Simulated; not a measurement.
The relaxed structure here is a generated cell of NbP: the first start was made by placing the elements on the sites of a structure type, and the end was not matched to a known phase here, so it may be hypothetical.

The end point of a relaxation of NbP. Space group Pnma (No. 62). All values below come from PBE (plane waves to 420 eV, PAW, scalar-relativistic).

```cif
data_Nb4P4
_chemical_formula_sum 'Nb4 P4'
_space_group_name_H-M_alt 'P 1'
_space_group_IT_number 1
_cell_length_a 5.97409
_cell_length_b 4.33051
_cell_length_c 4.71169
_cell_angle_alpha 90.000
_cell_angle_beta 90.000
_cell_angle_gamma 90.000
loop_
_space_group_symop_operation_xyz
  'x, y, z'
loop_
_atom_site_label
_atom_site_type_symbol
_atom_site_fract_x
_atom_site_fract_y
_atom_site_fract_z
_atom_site_occupancy
Nb1 Nb 0.18372 0.25000 0.14944 1
Nb2 Nb 0.31628 0.75000 0.64944 1
Nb3 Nb 0.81628 0.75000 0.85056 1
Nb4 Nb 0.68372 0.25000 0.35056 1
P1 P 0.04108 0.25000 0.65834 1
P2 P 0.45892 0.75000 0.15834 1
P3 P 0.95892 0.75000 0.34166 1
P4 P 0.54108 0.25000 0.84166 1
```

Volume per atom: 15.24 Å³
Band gap: zero (metallic)
Density of states at the Fermi level: about 0.42 states/eV/atom (0.05 eV Fermi–Dirac broadening, 8×11×10 k-mesh)
Shortest distances: Nb–P 2.47 Å; P–P 2.67 Å; Nb–Nb 3.13 Å
k-mesh: 8×11×10

Band energies at high-symmetry points (eV from the Fermi level; labels of this space group; no spin-orbit coupling), from −5 eV up to 1.5 eV:

```csv
point,energies
Γ,-4.08 -3.92 -2.91 -2.82 -2.62 -1.94 -1.77 -1.72 -1.20 0.01 0.14 0.45 0.45 0.64
X,-3.92 -3.92 -3.35 -3.35 -3.15 -3.15 -2.85 -2.85 -0.78 -0.78 -0.75 -0.75 0.93 0.93 1.07 1.07
S,-3.94 -3.94 -3.94 -3.94 -3.10 -3.10 -3.10 -3.10 -0.69 -0.69 -0.69 -0.69
Y,-4.44 -4.44 -3.42 -3.42 -2.64 -2.64 -2.45 -2.45 -1.13 -1.13 -0.31 -0.31 1.07 1.07
Z,-4.92 -4.92 -3.58 -3.58 -3.08 -3.08 -2.11 -2.11 -0.64 -0.64 -0.45 -0.45 -0.13 -0.13 1.31 1.31
U,-4.57 -4.57 -3.70 -3.70 -3.20 -3.20 -3.19 -3.19 -1.03 -1.03 -0.51 -0.51 0.67 0.67 1.07 1.07 1.52 1.52
R,-3.54 -3.54 -3.54 -3.54 -2.84 -2.84 -2.84 -2.84 -0.87 -0.87 -0.87 -0.87 1.16 1.16 1.16 1.16
T,-4.93 -4.93 -3.30 -3.30 -2.46 -2.46 -1.55 -1.55 -1.35 -1.35 -0.48 -0.48 0.03 0.03 0.50 0.50
```

No spin polarisation in the result.

The run could not lose the symmetry of its start; a randomly shaken copy of 8 atoms returns to this structure.
